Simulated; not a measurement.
W$_{2}$CS$_{2}$:
```yaml
crystal:
  lattice:
    - [3.27749, 0.00000, 0.00000]
    - [-1.63874, 2.83839, 0.00000]
    - [0.00000, 0.00000, 37.00000]
  atoms:
    - { symbol: S, position: [0.33333, 0.66667, 0.42775] }
    - { symbol: W, position: [0.66667, 0.33333, 0.47136] }
    - { symbol: C, position: [0.00000, 0.00000, 0.50000] }
    - { symbol: W, position: [0.33333, 0.66667, 0.52864] }
    - { symbol: S, position: [0.66667, 0.33333, 0.57225] }
```
The layer is periodic in x and y and isolated along z.

Relaxed with PBE. Special points in fractions of this cell's reciprocal vectors: Γ (0.000, 0.000, 0.000); M (0.500, 0.000, 0.000); K (0.333, 0.333, 0.000).

Task: List the band energies nearest the Fermi level at these points for DFT-PBE with spin–orbit coupling with PAW potentials.

Result: In eV from the Fermi level; about four levels below and three above (degenerate sets whole), none deeper than 8.9 eV; points with the same levels are listed once.

```csv
k,below,above
Γ,-0.72 -0.72 -0.56 -0.56,0.73 0.73 0.87 0.87
M,-2.91 -2.91 -2.14 -2.14,0.26 0.26 0.84 0.84
K,-0.66 -0.66 -0.38 -0.38,1.54 1.54 1.86 1.86
```

Space group P-3m1 (M2XT2 MXene (fcc sites)-type). The layer was typed in or built on a layer type; whether it exists free-standing was not checked. Symmetry was held in the PBE relaxation; its stability against distortions is not shown here. The run is not spin-polarised.

Potentials: the later of the program's two PAW sets.
